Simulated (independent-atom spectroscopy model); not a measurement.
## Electron backscattering and penetration of CdSe₂

Material: CdSe₂, density 5.846 g/cm³ (from a DFT-relaxed cell). Monte Carlo simulation with 6000 electron tracks, free-atom Dirac elastic cross sections and the Joy-Luo stopping power; no straggling, secondaries or channelling.

Input settings:

```yaml
task: "sem"
elements: ["Cd", "Se"]
counts: [1, 2]
density: 5.846   # g/cm^3
beam_energy: [10, 15, 20]   # keV
tilt: 0   # deg
```

Beam tilt 0° from the normal.

```
beam (keV)  backscatter coefficient  mean exit energy / beam energy  depth holding 99 % of tracks (nm)  median deposition depth (nm)  radius holding 90 % of exits (nm)
        10                     0.35                            0.71                                530                           160                                290
        15                     0.37                            0.72                               1000                           310                                550
        20                     0.36                            0.72                               1600                           500                                890
```

Run: 1.5 s of CPU time on 1 thread of Intel(R) Xeon(R) Processor @ 2.60GHz (shared host), peak memory 0.87 GiB.
